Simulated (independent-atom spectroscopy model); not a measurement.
X-ray reflectivity of CdTe / InP / Ni / BN / SiO₂

Calculated: specular X-ray reflectivity by Parratt recursion with Névot-Croce roughness and Henke factors; no beam divergence or background; θ is the grazing angle of incidence, not 2θ. Photon energy 8047.8 eV; layers from the top.

| layer | density (g/cm³) | thickness (nm) | roughness of its top (nm) |
| --- | --- | --- | --- |
| CdTe | 5.43 | 1.62 | 0.54 |
| InP | 4.2 | 10.8 | 0.19 |
| Ni | 7.66 | 5.22 | 0.52 |
| BN | 1.94 | 37.6 | 0.71 |
| SiO₂ | 2.2 | substrate | 0.92 |

| θ (°) | log₁₀ R |
| --- | --- |
| 0.07 | -0.02 |
| 0.09 | -0.03 |
| 0.11 | -0.04 |
| 0.13 | -0.04 |
| 0.15 | -0.05 |
| 0.17 | -0.06 |
| 0.19 | -0.07 |
| 0.21 | -0.10 |
| 0.23 | -0.11 |
| 0.25 | -0.15 |
| 0.27 | -0.19 |
| 0.29 | -0.26 |
| 0.31 | -0.42 |
| 0.33 | -0.69 |
| 0.35 | -1.20 |
| 0.37 | -1.71 |
| 0.39 | -1.27 |
| 0.41 | -1.04 |
| 0.43 | -0.94 |
| 0.45 | -0.91 |
| 0.47 | -0.97 |
| 0.49 | -1.11 |
| 0.51 | -1.31 |
| 0.53 | -1.54 |
| 0.55 | -1.86 |
| 0.57 | -2.25 |
| 0.59 | -2.42 |
| 0.61 | -2.25 |
| 0.63 | -2.05 |
| 0.65 | -1.91 |
| 0.67 | -1.85 |
| 0.69 | -1.88 |
| 0.71 | -1.98 |
| 0.73 | -2.12 |
| 0.75 | -2.28 |
| 0.77 | -2.53 |
| 0.79 | -2.95 |
| 0.81 | -3.54 |
| 0.83 | -3.76 |
| 0.85 | -3.51 |
| 0.87 | -3.23 |
| 0.89 | -3.03 |
| 0.91 | -2.98 |
| 0.93 | -3.05 |
| 0.95 | -3.20 |
| 0.97 | -3.36 |
| 0.99 | -3.57 |
| 1.01 | -3.82 |
| 1.03 | -3.73 |
| 1.05 | -3.44 |
| 1.07 | -3.26 |
| 1.09 | -3.16 |
| 1.11 | -3.08 |
| 1.13 | -3.04 |
| 1.15 | -3.07 |
| 1.17 | -3.16 |
| 1.19 | -3.31 |
| 1.21 | -3.50 |
| 1.23 | -3.79 |
| 1.25 | -4.32 |

The reflectivity stays below one half from 0.31° on. Away from its ends the grid shows 4 minima deeper than 0.02 in log₁₀ R, and log₁₀ R is -4.3 at 1.25°. Above the critical angle this step would barely resolve the fastest fringes.
